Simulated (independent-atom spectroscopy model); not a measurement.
## Electron backscattering and penetration of YbB₄

Material: YbB₄, density 6.95 g/cm³ (from a DFT-relaxed cell). Monte Carlo simulation with 6000 electron tracks, free-atom Dirac elastic cross sections and the Joy-Luo stopping power; no straggling, secondaries or channelling.

Beam tilt 0° from the normal.

```csv
beam (keV),backscatter coefficient,mean exit energy / beam energy,depth holding 99 % of tracks (nm),median deposition depth (nm),radius holding 90 % of exits (nm)
2,0.32,0.71,46,14,19
10,0.38,0.73,470,140,240
25,0.40,0.74,2000,580,1000
```

Run: 1.1 s of CPU time on 1 thread of Intel(R) Xeon(R) Processor @ 2.60GHz (shared host), peak memory 0.87 GiB.
